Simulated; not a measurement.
MgIn₂O₄ (ordered normal spinel, Fd-3m, with Mg on the tetrahedral sites; the real compound is largely an inverse spinel), DFT-PBEsol with PAW potentials: ε∞ = 4.06, cell volume 179.28 Å³. Infrared-active transverse modes (a fourth, at 318.1 cm⁻¹, is too weak to matter here):

| ω_TO (cm⁻¹) | oscillator strength S_xx (e²/amu) |
|---|---|
| 170.6 | 0.001006 |
| 353.1 | 2.169 |
| 481.7 | 0.6237 |

Question: Compute the static dielectric constant.

Answer: Each mode adds (4.921e7/V) S/ω²: 0.01, 4.78, 0.74. So ε0 = 9.58.

A made-up cell: these elements were put on the sites of a structure type; the Crystallography Open Database copy checked does not list it. Its standing as an ambient phase is unchecked. Symmetry was held in the PBEsol relaxation; its stability against distortions is not shown here. Spin–orbit coupling is left out wherever it is not named.

Potentials: the earlier of the program's two PAW sets. The files were generated under PBE; for other functionals the program regenerates the frozen cores, and for LDA and PBEsol the local potential too.
